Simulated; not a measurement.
EuIn2 in space group P6_3/mmc (No. 194; Eu on 2b, In on 4f), r²SCAN in a plane-wave PAW code, all energies at zero smearing, with the estimated change up to a 700 eV cutoff added, with one set of potentials and settings (totals compare only within such a set). Cell of 6 atoms (2 Eu, 4 In): -40011.611 eV.

| element | reference phase | E (eV/atom) |
|---|---|---|
| Eu | P6_3/mmc, 2 atoms in the cell, spin-polarised | -8780.2119 |
| In | I4/mmm, 1 atoms in the cell | -5611.8204 |

Formation energy per atom, worked out: (-40011.611 − 2×(-8780.2119) − 4×(-5611.8204))/6 = -0.651 eV/atom (-63 kJ per mol of atoms), at 0 K, without zero-point energy or fitted corrections.

The workflow started from a Materials Project entry (that database holds measured and hypothetical structures alike); the Crystallography Open Database files this formula in space group No. 194, but the cells were not matched. Its standing as an ambient phase is unchecked. The r²SCAN relaxation kept the symmetry of its start; its stability against distortions is not shown here. Magnetic state: ferromagnetic, chosen from 4 collinear starts compared on coarse meshes (ties went to the first, and starts can fall back to one state), not a proven ground state. Caveat: open 4f shells can settle in a state that is not the lowest. Other orbital occupations within this spin state were not tried. No Hubbard U is applied. The references are the lowest solids computed at this level, not always the standard phases. Scalar-relativistic: spin–orbit coupling is off unless named, which matters more the heavier the elements.

Potentials: the later of the program's two PAW sets.
